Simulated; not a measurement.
Rb₂PtC₂, vacancy hop by nudged elastic band

The input file (plane waves):

```yaml
crystal:
  lattice:
    - [10.83096661, 1.51e-06, 0.0]
    - [-5.415482, 9.37989299, 0.0]
    - [0.0, 0.0, 5.269928]
  atoms:
    - { symbol: C, position: [0.00280425, 0.00056139, 0.37355939] }
    - { symbol: C, position: [-0.00152103, -0.00233602, 0.61246482] }
    - { symbol: Pt, position: [0.00258738, -0.00180724, -0.0053719] }
    - { symbol: Rb, position: [0.16604084, 0.33543579, 0.28125138] }
    - { symbol: Rb, position: [0.33260035, 0.16743493, 0.72124384] }
    - { symbol: C, position: [-0.00148743, 0.4980246, 0.37765906] }
    - { symbol: C, position: [-0.00067116, 0.50055968, 0.61582232] }
    - { symbol: Pt, position: [-0.00221781, 0.49923795, 7.927e-05] }
    - { symbol: Rb, position: [0.1620174, 0.8308768, 0.27633787] }
    - { symbol: Rb, position: [0.33641231, 0.66949464, 0.72005702] }
    - { symbol: C, position: [0.50205801, 0.00081849, 0.62297951] }
    - { symbol: Pt, position: [0.49827229, 0.00207424, 0.00250421] }
    - { symbol: Rb, position: [0.66715661, 0.33244189, 0.27422182] }
    - { symbol: Rb, position: [0.83431462, 0.16781632, 0.72313535] }
    - { symbol: C, position: [0.49535467, 0.49626944, 0.37552229] }
    - { symbol: C, position: [0.49780699, 0.49850057, 0.61708035] }
    - { symbol: Pt, position: [0.50001918, 0.50143587, -0.00142565] }
    - { symbol: Rb, position: [0.66951913, 0.83630984, 0.27314064] }
    - { symbol: Rb, position: [0.83410585, 0.667691, 0.72828296] }
kpoints:
  mp_grid: { grid: [2, 2, 3] }
magnetization:
  spin_polarized: false
scf:
  occupations: { method: cold, width: 0.15 }
hamiltonian:
  pseudopotentials: { kind: paw }
  xc: pbe
basis:
  ecutwfc: 420
neb:
  images: 5
  relax_end_points: true
  climbing: true
  f_tol: 0.1
  max_iterations: 40
  order_check: false
  final_atoms:
    - { symbol: C, position: [0.00280425, 0.00056139, 0.37355939] }
    - { symbol: C, position: [-0.00152103, -0.00233602, 0.61246482] }
    - { symbol: Pt, position: [0.00258738, -0.00180724, -0.0053719] }
    - { symbol: Rb, position: [0.16604084, 0.33543579, 0.28125138] }
    - { symbol: Rb, position: [0.33260035, 0.16743493, 0.72124384] }
    - { symbol: C, position: [-0.00148743, 0.4980246, 0.37765906] }
    - { symbol: C, position: [-0.00067116, 0.50055968, 0.61582232] }
    - { symbol: Pt, position: [-0.00221781, 0.49923795, 7.927e-05] }
    - { symbol: Rb, position: [0.1620174, 0.8308768, 0.27633787] }
    - { symbol: Rb, position: [0.33641231, 0.66949464, 0.72005702] }
    - { symbol: C, position: [0.50139953, 0.00314565, 0.38653719] }
    - { symbol: Pt, position: [0.49827229, 0.00207424, 0.00250421] }
    - { symbol: Rb, position: [0.66715661, 0.33244189, 0.27422182] }
    - { symbol: Rb, position: [0.83431462, 0.16781632, 0.72313535] }
    - { symbol: C, position: [0.49535467, 0.49626944, 0.37552229] }
    - { symbol: C, position: [0.49780699, 0.49850057, 0.61708035] }
    - { symbol: Pt, position: [0.50001918, 0.50143587, -0.00142565] }
    - { symbol: Rb, position: [0.66951913, 0.83630984, 0.27314064] }
    - { symbol: Rb, position: [0.83410585, 0.667691, 0.72828296] }
```

Run with:

```bash
dft run input.yaml --threads 4 --pin off --max-ram 8192MiB --backend cpu --events-out ev --progress --plain --runs-dir out
```

Origin of the cell: a database entry, scaled a little.

The cell is 2×2×1 cells of Rb2PtC2 with one C taken out; atom 11 (C) hops into the empty site, 1.25 Å away before the end points are relaxed. All atoms were shaken by about 0.02 Å first.

Output (shortened):

```
SCF iter   1: F=—  HF=-77985.219433 eV  Δρ=4.58e-3  dr2=1.45e-1  defer=8
SCF iter   2: F=—  HF=-77985.275960 eV  S|Δr|=    0.00e0  Δρ=6.46e-3  dr2=3.87e-1  defer=15
SCF iter   3: F=—  HF=-77985.214354 eV  S|Δr|=    0.00e0  Δρ=2.64e-3  dr2=7.17e-2  defer=15
[… 9 lines left out …]
SCF iter  13: F=—  HF=-77985.205040 eV  S|Δr|=    0.00e0  Δρ=1.05e-5  dr2=7.54e-7  defer=8
SCF iter  14: F=—  HF=-77985.205041 eV  S|Δr|=    0.00e0  Δρ=5.98e-6  dr2=2.71e-7  defer=8
SCF iter  15: F=-77985.205041 eV  HF=-77985.205041 eV  S|Δr|=    0.00e0  Δρ=3.01e-6  dr2=8.74e-8
NEB iter   1: max|band force component| = 1.191e0 eV/Å  barrier→ = 1.8459 eV  barrier← = 1.8460 eV  Δτ_max = 0.1451 Å  (104 SCF iters)
NEB iter   2: max|band force component| = 2.123e-1 eV/Å  barrier→ = 1.8338 eV  barrier← = 1.8339 eV  CI = image 3  Δτ_max = 0.0451 Å  (66 SCF iters)
NEB iter   3: max|band force component| = 1.707e-1 eV/Å  barrier→ = 1.8319 eV  barrier← = 1.8319 eV  CI = image 3  Δτ_max = 0.0156 Å  (64 SCF iters)
NEB iter   4: max|band force component| = 6.801e-2 eV/Å  barrier→ = 1.8317 eV  barrier← = 1.8318 eV  CI = image 3  Δτ_max = 0.0000 Å  (54 SCF iters)
--- NEB band (7 images, 4 band iterations, 288 SCF iterations, 177 more in tests of the images' electronic states and relaxations of end points) ---
  forward barrier  = 1.831721 eV
  backward barrier = 1.831763 eV
  lagrangian_above_aufbau_ev (what the smearing adds, to first order; not taken off the barriers): saddle image -0.015971 eV, end points -0.053703 and -0.053819 eV
  climbing image's point = of an order that was not read
  energies are F+E_penalty+E_count in eV, relative to image 0
  image     s (Å)  Δ vs image 0  max|band force component| (eV/Å)
      0    0.0000      0.000000                                 —
      1    0.2800      0.071211                          6.709e-2
      2    0.5605      1.169484                          1.750e-2
  *   3    0.8413      1.831721                          1.730e-2
      4    1.1234      1.163950                          1.748e-2
      5    1.4051      0.066509                          6.801e-2
      6    1.6863     -0.000042                                 —
```

The converged band:

| image | path over all atoms (Å) | ΔF (eV) | C x | y | z (Å) |
| --- | --- | --- | --- | --- | --- |
| 0 | 0.00 | 0.000 | 5.41 | 0.00 | 3.01 |
| 1 | 0.28 | 0.071 | 5.41 | 0.00 | 3.05 |
| 2 | 0.56 | 1.169 | 5.41 | 0.00 | 2.84 |
| 3 | 0.84 | 1.832 | 5.41 | 0.00 | 2.63 |
| 4 | 1.12 | 1.164 | 5.41 | 0.00 | 2.42 |
| 5 | 1.41 | 0.067 | 5.41 | 0.00 | 2.20 |
| 6 | 1.69 | 0.000 | 5.41 | 0.00 | 2.25 |

Highest image (3), forces in eV/Å:

```xyz
19
Lattice="10.831 0.000 0.000 -5.415 9.380 0.000 0.000 0.000 5.270" Properties=species:S:1:pos:R:3:forces:R:3 pbc="T T T" image=3
C    -0.004    0.002    1.982    0.000   -0.013   -0.017
C    -0.004    0.000    3.266    0.000    0.013    0.017
Pt   -0.004    0.001   -0.011    0.000    0.000    0.001
Rb   -0.004    3.127    1.435    0.000    0.000    0.006
Rb    2.719    1.556    3.803   -0.002    0.001    0.008
C    -2.710    4.690    1.983   -0.011    0.006   -0.017
C    -2.712    4.691    3.267    0.011   -0.006    0.017
Pt   -2.711    4.691   -0.010    0.000    0.000    0.001
Rb   -2.698    7.825    1.453   -0.002   -0.001   -0.008
Rb   -0.003    6.271    3.803    0.000   -0.002    0.008
C     5.412    0.001    2.631    0.000    0.000   -0.001
Pt    5.412    0.001   -0.004    0.000    0.000    0.000
Rb    5.412    3.112    1.453    0.000    0.002   -0.008
Rb    8.105    1.556    3.803    0.002    0.001    0.008
C     2.703    4.690    1.983    0.011    0.006   -0.017
C     2.705    4.691    3.268   -0.011   -0.006    0.017
Pt    2.704    4.691   -0.009    0.000    0.000    0.000
Rb    2.691    7.825    1.453    0.002   -0.001   -0.008
Rb    5.412    6.254    3.820    0.000    0.000   -0.007
```

Barrier of this path: 1.83 eV forwards, 1.83 eV backwards, after 4 band iterations.

Caveats: no moments, though an odd count or open d shells may carry them; no spin-orbit coupling, though heavy elements are present; the k mesh is coarse if the cell is a metal; a small cell with a neutral vacancy and no spin, whose shape can make like sites unlike; the cell is held at a rescaled volume, and strain moves barriers; the hop was drawn among near neighbours and need not be the easiest path; few images and a loose tolerance, and neither the top nor the ends were tested for their order; another atom moves far along the path.

Time: 5.6 min on 4 threads of INTEL(R) XEON(R) PLATINUM 8581C CPU @ 2.30GHz (Emerald Rapids) (shared host), peak memory 3.2 GiB, from the program's own first density.
